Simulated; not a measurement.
ZrCl₂:
```yaml
crystal:
  lattice:
    - [1.66728, 0.96260, 6.29202]
    - [-1.66728, 0.96260, 6.29202]
    - [0.00000, -1.92521, 6.29202]
  atoms:
    - { symbol: Zr, position: [0.99993, 0.99993, 0.99993] }
    - { symbol: Cl, position: [0.57768, 0.57768, 0.57768] }
    - { symbol: Cl, position: [0.75550, 0.75550, 0.75550] }
```

Cartesian axes are those of the cell as given.

**Question.** Give the high-frequency dielectric tensor and the Born effective charge tensors of the independent atoms from DFPT, plane-wave PAW LDA.

**Answer.** 
ε∞:
```
12.1  0.00  0.00
0.00  12.1  0.00
0.00  0.00  4.29
```
Z* of atom 1 (Zr), rows: field, columns: displacement, in e:
```
0.91  0.00  0.00
0.00  0.91  0.00
0.00  0.00  0.78
```
Z* of atom 2 (Cl), rows: field, columns: displacement, in e:
```
-0.45   0.00   0.00
 0.00  -0.45   0.00
 0.00   0.00  -0.41
```
Z* of atom 3 (Cl), rows: field, columns: displacement, in e:
```
-0.46   0.00   0.00
 0.00  -0.46   0.00
 0.00   0.00  -0.38
```

Space group R3m. The workflow started from a Materials Project entry (that database holds measured and hypothetical structures alike); the Crystallography Open Database files this formula in space group No. 160, but the cells were not matched. Its standing as an ambient phase is unchecked. Symmetry was held in the LDA relaxation; whether a distortion lowers the energy is not shown. The run is not spin-polarised. A crystal of weakly bound layers computed without a dispersion correction: the cell and the soft elastic constants depend strongly on that. Spin–orbit coupling is left out wherever it is not named.

Potentials: the later of the program's two PAW sets.
